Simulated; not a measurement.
**Energy landscape of Hg**

16 relaxations of Hg ended in 9 distinct structures. These are r2SCAN (plane waves to 500 eV, PAW, scalar-relativistic) values and carry that method's errors.

```csv
#,space group,Pearson,type,E − E(lowest) (eV/atom),V (Å³/atom),"gap (eV, no SOC)",coordination,runs ending here
1,P6/mmm,hP1,"AFLOW prototype A_hP1_191_a (A_f, as in Sn)",0.00,26.38,0.00,–,4
2,P6/mmm,hP3,–,0.00,27.17,0.00,–,2
3,I4₁/amd,tI4,"AFLOW prototype A_tI4_141_a (A5, as in Sn)",0.00,26.86,0.00,–,2
4,Fddd,oF8,AFLOW prototype A_oF8_70_a,0.01,26.70,0.00,–,1
5,Cmcm,oS4,–,0.01,26.65,0.00,–,1
6,I4/mmm,tI2,–,0.01,26.40,0.00,–,2
7,Pm-3m,cP1,simple cubic type,0.01,27.48,0.00,Hg 6 (octahedral),2
8,Pm-3n,cP8,–,0.02,28.29,0.18,–,1
9,Fd-3m,cF8,diamond type,0.19,38.50,0.00,Hg 4 (tetrahedral),1
```

Coordination numbers (neighbours up to the widest gap in distance over summed covalent radii, below 1.35; n+m marks a second, longer set). P6/mmm, hP1, AFLOW prototype A_hP1_191_a (A_f, as in Sn) is the lowest of the structures calculated here, level within the accuracy with P6/mmm, hP3; I4₁/amd, tI4, AFLOW prototype A_tI4_141_a (A5, as in Sn); Fddd, oF8, AFLOW prototype A_oF8_70_a.

The lowest of these hypothetical Hg cells has the hexagonal space group P6/mmm (No. 191), Pearson symbol hP1. Cell: a = 3.2042 Å, b = 3.2042 Å, c = 2.9674 Å, α = 90.00°, β = 90.00°, γ = 120.00°. Hg on 1b sees 2 Hg at 2.967 Å and 6 Hg at 3.204 Å. (Neighbours: up to the widest gap in distance over summed covalent radii, below 1.35, at either atom.)

Probably no minimum, since a slightly shaken restart fell lower: Fd-3m, cF8, diamond type (by 0.19 eV/atom, to P-1).  5 generated cells of layers, chains or molecules, poorly bound without dispersion, are left out. Each run could gain symmetry but not lose that of its start, so entries can be saddle points. All of these are generated cells (placed on structure types, drawn at random, substituted or restacked) that were not matched to a known phase here. The real rhombohedral structure of solid mercury (R-3m) is not among these, so the lowest entry is not its ground state. Energies are at zero temperature and pressure, without zero-point motion. Each cell has its own k-point mesh; energy differences are given only to the digits this allows. The gap of Pm-3n, cP8 was read on an 8×8×8 mesh alone; a denser mesh may close it, so it does not show that this structure is a semiconductor. No spin polarisation in the result. Spin-orbit coupling is missing; with elements this heavy it can move band edges by tenths of an eV or more.
